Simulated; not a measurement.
In the unnamed program at the r²SCAN level (PAW), SiS2 in the orthorhombic phase (Ibam; Si on 4a, S on 8j) relaxes to a = 5.801 Å, b = 9.905 Å, c = 5.546 Å. Si has 4 nearest neighbours from 2.13 Å (tetrahedral); S has 2 nearest neighbours from 2.13 Å (bent). Its formation energy from the elements is -0.76 eV/atom, with no fitted shifts.

The Kohn–Sham gap is 3.30 eV (indirect).

Symmetry was held in the r²SCAN relaxation. A crystal of weakly bound chains computed without a dispersion correction: the cell and the soft elastic constants depend strongly on that. The references are the lowest solids computed at this level, not always the standard phases.

Potentials: the earlier of the program's two PAW sets.
